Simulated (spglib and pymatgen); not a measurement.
**HgI in I4/mmm**

Space group I4/mmm (No. 139); a = 5.070 Å, b = 5.070 Å, c = 11.772 Å, α = 90.00°, β = 90.00°, γ = 90.00°

```
atom  site  symmetry       x       y       z
----  ----  --------  ------  ------  ------
Hg      4e       4mm  0.0000  0.0000  0.1116
I       4e       4mm  0.0000  0.0000  0.3456
```

### Question
Generate every atomic position in the conventional cell.

### Answer
8 atoms, in fractional coordinates:

| atom | x | y | z |
|---|---|---|---|
| Hg | 0.0000 | 0.0000 | 0.1116 |
| Hg | 0.0000 | 0.0000 | 0.8884 |
| Hg | 0.5000 | 0.5000 | 0.3884 |
| Hg | 0.5000 | 0.5000 | 0.6116 |
| I | 0.0000 | 0.0000 | 0.3456 |
| I | 0.0000 | 0.0000 | 0.6544 |
| I | 0.5000 | 0.5000 | 0.1544 |
| I | 0.5000 | 0.5000 | 0.8456 |

Coordinates from mp-22859 of the Materials Project (computed, not measured). By spglib and pymatgen, symprec 0.01 Å.
